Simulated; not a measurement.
CsGeI₃ in space group R3m (No. 160; Cs on 3a, Ge on 3a, I on 9b), plane-wave PAW PBEsol. The conduction-band minimum lies on the H0–L line, 2 % of the way from H0, with 6 equivalent valleys. Second derivatives d²E/dk² of the lowest band at one valley (eV·Å²), along Cartesian directions:

| direction | d²E/dk² |
|---|---|
| [100] | 26.49 |
| [010] | 43.71 |
| [001] | 84.15 |
| [110] | 63.90 |
| [101] | 36.55 |
| [011] | 69.21 |

### Question
Find the principal effective masses, the density-of-states mass and the conductivity mass.

### Answer
Off-diagonal terms follow from H_xy = H[110] − (H_xx + H_yy)/2, and m*/mₑ = 7.620 eV·Å² over each eigenvalue: 0.085, 0.12, 7.5. One valley's DOS mass (m₁m₂m₃)^(1/3) = 0.42, conductivity mass 3/(Σ 1/mᵢ) = 0.15 mₑ.

### Question
What effective density of states Nc follows at 300 K for parabolic valleys?

### Answer
Nc = 2.509e19 × 6 × (0.42)^(3/2) ≈ 4.1e19 cm⁻³.

The workflow started from a Materials Project entry (that database holds measured and hypothetical structures alike); the Crystallography Open Database files this formula in space group No. 160, but the cells were not matched. Its standing as an ambient phase is unchecked. The PBEsol relaxation kept the symmetry of its start; its stability against distortions is not shown here. Scalar-relativistic: spin–orbit coupling is off unless named, which matters more the heavier the elements.

Potentials: the later of the program's two PAW sets.

Edges and masses are those of Kohn–Sham bands, whose gap is no quasiparticle gap.
